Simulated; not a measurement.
Property card for two-dimensional W₂H₂NO₂

W2H2NO2:
```
CELL_PARAMETERS angstrom
      2.78219     0.00000     0.00000
     -1.39109     2.40944     0.00000
      0.00000     0.00000    42.00000
ATOMIC_POSITIONS crystal
  H  0.33333 0.66667 0.40642
  O  0.33333 0.66667 0.42957
  W  0.66667 0.33333 0.46448
  N  0.00000 0.00000 0.50000
  W  0.33333 0.66667 0.53552
  O  0.66667 0.33333 0.57043
  H  0.66667 0.33333 0.59358
```
The layer is periodic in x and y and isolated along z.

Method: r²SCAN+D4 (plane waves, PAW). Lattice and atoms are relaxed at this level; other levels are named.

**Structure**

```json
{
 "In-plane lattice": "a = 2.782 Å",
 "distance_between_the_outermost_nuclei": "7.86 Å"
}
```

**Electronic structure**

```json
{
  "electronic_character": "metallic",
  "work_function": "2.57 eV",
  "Gap with spin–orbit coupling": "none"
}
```

Space group P-3m1 (M2XT2 MXene (fcc sites)-type). The layer was typed in or built on a layer type; whether it exists free-standing was not checked. Symmetry was held in the r²SCAN+D4 relaxation; whether a distortion lowers the energy is not shown. The workflow began spin-polarised and lost its moments. No Hubbard U is applied. Scalar-relativistic: spin–orbit coupling is off unless named, which matters more the heavier the elements.

Potentials: the later of the program's two PAW sets.
